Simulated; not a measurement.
# What a trial cell of TaSi4W relaxes into

Method: DFT PBE, scalar-relativistic, plane waves, PAW. Cutoff 420 eV, Gaussian smearing, Γ-centred meshes. Cell and atoms relax first on a coarse mesh, the cell is then made exact in the group found at 0.06 to 0.08 Å, and last on a converged mesh; the steps can't lower the symmetry of their start. No spin polarisation.

The guess for TaSi4W was proposed by analogy with related compounds (P4/nmm, No. 129). Its size is a guess.

```
CELL_PARAMETERS angstrom
3.33000 0.00000 0.00000
0.00000 3.33000 0.00000
0.00000 0.00000 16.30000
ATOMIC_POSITIONS crystal
Ta 0.00000 0.50000 0.87500
Ta 0.50000 0.00000 0.12500
Si 0.50000 0.00000 0.95750
Si 0.50000 0.00000 0.79250
Si 0.00000 0.50000 0.04250
Si 0.00000 0.50000 0.20750
Si 0.00000 0.50000 0.70750
Si 0.00000 0.50000 0.54250
Si 0.50000 0.00000 0.29250
Si 0.50000 0.00000 0.45750
W 0.50000 0.00000 0.62500
W 0.00000 0.50000 0.37500
```

Energies over the elements count from the elements' standard structures at the same level, with no fitted energy shifts.

Task: What does it relax into?

Result: The symmetry stays P4/nmm (No. 129). The volume per atom shrinks by 5.8 %, from 15.1 to 14.2 Å³. The shortest distance goes from 2.69 Å (Si–Si) to 2.62 Å (Si–Si). Conventional cell: a = 3.252 Å, c = 16.098 Å. Around Ta lie 10 Si at 2.68–2.72 Å and 4 Ta at 3.25 Å; around Si on its first site lie 5 Si at 2.65–2.76 Å, 5 Ta at 2.69–2.72 Å and 4 Si at 3.25 Å; Si on its second site has 5 Si at 2.66–2.76 Å, 1 W at 2.66 Å, 4 Ta at 2.68 Å and 4 Si at 3.25 Å; around Si on its third site lie 5 Si at 2.62–2.66 Å, 4 W at 2.65 Å, 1 Ta at 2.71 Å and 4 Si at 3.25 Å; W is surrounded by 10 Si at 2.63–2.66 Å and 4 W at 3.25 Å; 1 more site not described.

```cif
data_structure
_symmetry_space_group_name_H-M 'P4/nmm:1'
_symmetry_Int_Tables_number 129
_cell_length_a 3.2519
_cell_length_b 3.2519
_cell_length_c 16.0981
_cell_angle_alpha 90.000
_cell_angle_beta 90.000
_cell_angle_gamma 90.000
_cell_volume 170.23
loop_
_atom_site_label
_atom_site_type_symbol
_atom_site_symmetry_multiplicity
_atom_site_Wyckoff_symbol
_atom_site_fract_x
_atom_site_fract_y
_atom_site_fract_z
_atom_site_occupancy
Ta1 Ta 2 c 0.00000 0.50000 0.87216 1
Si1 Si 2 c 0.50000 0.00000 0.95885 1
Si2 Si 2 c 0.50000 0.00000 0.78714 1
Si3 Si 2 c 0.00000 0.50000 0.70409 1
Si4 Si 2 c 0.00000 0.50000 0.54136 1
W1 W 2 c 0.50000 0.00000 0.62186 1
```

Task: Give its energy and gap.

Result:

- Energy over the elements: −0.38 eV/atom
- Gap on the 10×10×2 mesh of the 12-atom cell: 0 eV (a metal)

It lies below the elements, which doesn't yet make it stable against other compounds or structures.

The last run used Gaussian smearing of 0.10 eV. Spin–orbit coupling, which can matter for Ta and W, is left out. A later test with randomly moved atoms came back to the same energy, though modes that don't fit the test's cell weren't probed.

Cost: of two of the runs behind this (PBE cell relaxation; inputs of 12 atoms), the shorter needed 34 s of wall time and the longer 4 min, on one thread of Intel Xeon at 2.7 GHz. Launch command: `dft run input.yaml --threads 1 --pin off --max-ram 2560MiB --backend cpu --events-out ev --progress --plain --runs-dir out`. The hosts were shared, and the program was a development build.
